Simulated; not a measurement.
With r²SCAN+D4 in a plane-wave PAW code, SnSe in the orthorhombic phase (Cmcm; Sn on 4c, Se on 4c) relaxes to a = 3.874 Å, b = 11.582 Å, c = 6.049 Å. Its formation energy from the elements is -0.36 eV/atom, with no fitted shifts.

The Kohn–Sham gap is 0.55 eV (indirect). The screened hybrid HSE06 puts the gap at 0.88 eV. Gap from r²SCAN+D4 with spin–orbit coupling: 0.54 eV. Electrons at the band edge weigh 0.32, 0.32, 0.98 mₑ (principal values). The hole mass is 0.32, 0.98, 1.1 mₑ (principal values).

An equation-of-state fit gives a bulk modulus of 16.1 GPa. Without the LO–TO term the highest mode at Γ lies at 203 cm⁻¹. Bader charges are Sn +0.88, Se -0.88 e.

This is a known high-temperature phase of the composition, computed here at zero pressure and temperature. Symmetry was held in the r²SCAN+D4 relaxation. At this level the phase is dynamically unstable (imaginary phonons). The references are the lowest solids computed at this level, not always the standard phases. Scalar-relativistic: spin–orbit coupling is off unless named, which matters more the heavier the elements.

Potentials: the later of the program's two PAW sets.
